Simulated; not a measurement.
NaMnCl3:
```xyz
10
Lattice="3.2881 1.8984 6.1955 -3.2881 1.8984 6.1955 0.0000 -3.7967 6.1955" Properties=species:S:1:pos:R:3 pbc="T T T"
Na     0.0000     0.0000    15.8557
Na     0.0000     0.0000     2.7309
Mn     0.0000     0.0000    12.2621
Mn     0.0000     0.0000     6.3245
Cl     1.2550     1.7417    10.9490
Cl    -1.2550    -1.7417     7.6375
Cl    -2.1359     0.2160    10.9490
Cl     2.1359    -0.2160     7.6375
Cl     0.8809    -1.9577    10.9490
Cl    -0.8809     1.9577     7.6375
```
The run started spin-polarised and ended ferromagnetic.

Relaxed with r²SCAN.

**Question.** Give charges and volumes of the independent atoms from Bader basins, r²SCAN (plane waves, PAW).

**Answer.** 

| atom | Bader charge (e) | Bader volume (Å³) |
|---|---|---|
| Na1 | +0.89 | 9.3 |
| Mn3 | +1.44 | 11.4 |
| Cl5 | -0.78 | 31.5 |

Space group R-3. The first step of the workflow began from a Materials Project structure, measured or hypothetical; the Crystallography Open Database files this formula in space group No. 148, but the cells were not matched. Its standing as an ambient phase is unchecked. Symmetry was held in the r²SCAN relaxation; whether a distortion lowers the energy is not shown. Spin order of the final state: ferromagnetic, chosen from 4 collinear starts compared on coarse meshes (ties went to the first, and starts can fall back to one state), not a proven ground state. Other orbital occupations within this spin state were not tried. No Hubbard U is applied.

Potentials: the later of the program's two PAW sets.
